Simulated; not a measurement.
SnO$_{2}$:
```cif
data_O8Sn4
_chemical_formula_sum 'Sn4 O8'
_space_group_name_H-M_alt 'P 1'
_space_group_IT_number 1
_cell_length_a 4.70286
_cell_length_b 5.69517
_cell_length_c 5.20466
_cell_angle_alpha 90.000
_cell_angle_beta 90.000
_cell_angle_gamma 90.000
loop_
_space_group_symop_operation_xyz
  'x, y, z'
loop_
_atom_site_label
_atom_site_type_symbol
_atom_site_fract_x
_atom_site_fract_y
_atom_site_fract_z
_atom_site_occupancy
Sn1 Sn 0.50000 0.66729 0.75000 1
Sn2 Sn 0.50000 0.33271 0.25000 1
Sn3 Sn 0.00000 0.83271 0.25000 1
Sn4 Sn 0.00000 0.16729 0.75000 1
O1 O 0.73101 0.60492 0.07765 1
O2 O 0.26899 0.39508 0.92235 1
O3 O 0.76899 0.89508 0.57765 1
O4 O 0.23101 0.10492 0.42235 1
O5 O 0.23101 0.89508 0.92235 1
O6 O 0.76899 0.10492 0.07765 1
O7 O 0.26899 0.60492 0.42235 1
O8 O 0.73101 0.39508 0.57765 1
```

Relaxed with LDA.

### Question
Decompose the optical modes at the zone centre into irreducible representations, and say which are infrared and Raman allowed.

### Answer
Point group mmm: Γ_opt = 4Ag + 4Au + 5B1g + 4B1u + 4B2g + 3B2u + 5B3g + 4B3u. Infrared: B1u, B2u, B3u. Raman: Ag, B1g, B2g, B3g.

### Question
Assign frequencies (DFPT, LDA (plane waves, PAW); without the LO–TO term).

### Answer
Ag 139, B3g 147, B1u 160, B1g 164, B3g 192, B3u 193, B1g 198, B3u 218, Au 221, B2g 256, B2u 274, Ag 284, Au 300, B1g 302, B1u 309, B3g 334, B2g 384, B1u 417, Ag 446, B3g 494, B1g 505, B3u 513, B2u 515, B2g 518, B1u 543, Au 558, B3u 590, Au 632, B2u 647, Ag 661, B3g 664, B1g 707, B2g 735 cm⁻¹.

Subscripts of B labels follow the axes of the standard setting.

Space group Pbcn. This is a known high-pressure phase of the composition, computed here at zero pressure and temperature. The cell was relaxed with LDA under the symmetry of its start; phonons on a q-mesh show no instability. Spin–orbit coupling is left out wherever it is not named.

Potentials: the later of the program's two PAW sets.
